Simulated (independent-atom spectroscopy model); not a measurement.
## Cd₂InCuTe₄: ion backscattering

Material: Cd₂InCuTe₄, density 5.638 g/cm³ (from a DFT-relaxed cell). Simulated ion backscattering from a thin film (Rutherford cross sections with L'Ecuyer screening, mean atomic weights, no energy loss or resonances); ideal resolution, and atoms about as light as the ion give no peak.

Conditions: 1 MeV ⁴He ions, scattering angle 120°.

| energy (keV) | assignment | relative intensity | kinematic factor | cross section (b/sr) |
| --- | --- | --- | --- | --- |
| 828 | Cu | 7.8 | 0.8276 | 7.64 |
| 899 | Cd | 42.7 | 0.8986 | 20.8 |
| 901 | In | 22.2 | 0.9007 | 21.7 |
| 910 | Te | 100.0 | 0.9102 | 24.4 |
